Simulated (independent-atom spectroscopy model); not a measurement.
X-ray reflectivity of Be / Sn / Ir / Si

Calculated: specular X-ray reflectivity by Parratt recursion with Névot-Croce roughness and Henke factors; no beam divergence or background; θ is the grazing angle of incidence, not 2θ. Photon energy 10000 eV; layers from the top.

| layer | density (g/cm³) | thickness (nm) | roughness of its top (nm) |
| --- | --- | --- | --- |
| Be | 1.59 | 15.1 | 0.96 |
| Sn | 7.03 | 5.09 | 0.26 |
| Ir | 21.48 | 13.6 | 0.28 |
| Si | 2.33 | substrate | 0.59 |

```
θ (°)  log₁₀ R
 0.07     0.00
 0.09     0.00
 0.11     0.00
 0.13     0.00
 0.15    -0.01
 0.17    -0.02
 0.19    -0.03
 0.21    -0.06
 0.23    -0.07
 0.25    -0.08
 0.27    -0.08
 0.29    -0.08
 0.31    -0.10
 0.33    -0.12
 0.35    -0.15
 0.37    -0.19
 0.39    -0.21
 0.41    -0.24
 0.43    -0.29
 0.45    -0.38
 0.47    -0.54
 0.49    -0.79
 0.51    -1.21
 0.53    -2.01
 0.55    -1.85
 0.57    -1.36
 0.59    -1.20
 0.61    -1.21
 0.63    -1.31
 0.65    -1.50
 0.67    -1.82
 0.69    -2.32
 0.71    -2.49
 0.73    -2.07
 0.75    -1.81
 0.77    -1.71
 0.79    -1.72
 0.81    -1.82
 0.83    -1.98
 0.85    -2.24
 0.87    -2.65
 0.89    -3.29
 0.91    -3.32
 0.93    -2.86
 0.95    -2.63
 0.97    -2.56
 0.99    -2.57
 1.01    -2.63
 1.03    -2.73
 1.05    -2.85
```

The reflectivity stays below one half from 0.45° on. Away from its ends the grid shows 3 minima deeper than 0.02 in log₁₀ R, and log₁₀ R is -2.9 at 1.05°.
